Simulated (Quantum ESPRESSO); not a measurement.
Field gradients of BeCl2 from a PBE PAW density (pw.x of a modified build of Quantum ESPRESSO, JTH datasets) with the all-electron reconstruction of Petrilli and co-workers. The input of pw.x:

```
&CONTROL
  calculation = 'scf'
  prefix = 'x'
  pseudo_dir = './pseudo'
  outdir = './out'
  tprnfor = .true.
/
&SYSTEM
  ibrav = 0
  nat = 6
  ntyp = 2
  ecutwfc = 50
  ecutrho = 200
  occupations = 'fixed'
  nbnd = 22
/
&ELECTRONS
  conv_thr = 1e-11
/
ATOMIC_SPECIES
Be 9.012 Be.GGA_PBE-JTH.UPF
Cl 35.450 Cl.GGA_PBE-JTH.UPF
CELL_PARAMETERS angstrom
   -2.665445000000     4.994305000000     2.620555000000
    2.665445000000    -4.994305000000     2.620555000000
    2.665445000000     4.994305000000    -2.620555000000
ATOMIC_POSITIONS crystal
Be     0.250000000000     0.250000000000    -0.000000000000
Be     0.750000000000     0.750000000000    -0.000000000000
Cl     0.610060000000     0.294940000000     0.905000000000
Cl     0.389940000000     0.705060000000     0.095000000000
Cl     0.889940000000     0.794940000000     0.684880000000
Cl     0.110060000000     0.205060000000     0.315120000000
K_POINTS automatic
6 6 6 0 0 0
```
Geometry: a computed entry of the Materials Project; it was not checked against measured cells. It is BeCl2 in Ibam; whether this form has been observed was not checked. Stability against distortions was not tested.

Vzz is the sum of three terms, each taken along its main axis: the smooth valence density, the ions (nucleus and frozen core) with the augmentation charges of all other spheres, and the all-electron minus smooth density in the atom's own sphere. The split hangs on the datasets.  Cores are frozen. Against all-electron runs on small test molecules, this scheme's |Vzz| missed by −3 to −9 % on Cl.

| site | smooth valence density | ions and other spheres | own sphere | Vzz (a.u.) |
|---|---|---|---|---|
| Cl (atoms 3, 4, 5, 6) | 0.058 | -0.133 | ___ | ___ |

### Question
Some entries are withheld; supply them.

### Answer

- Cl (atoms 3, 4, 5, 6), own sphere: -0.986
- Cl (atoms 3, 4, 5, 6), Vzz (a.u.): -1.061
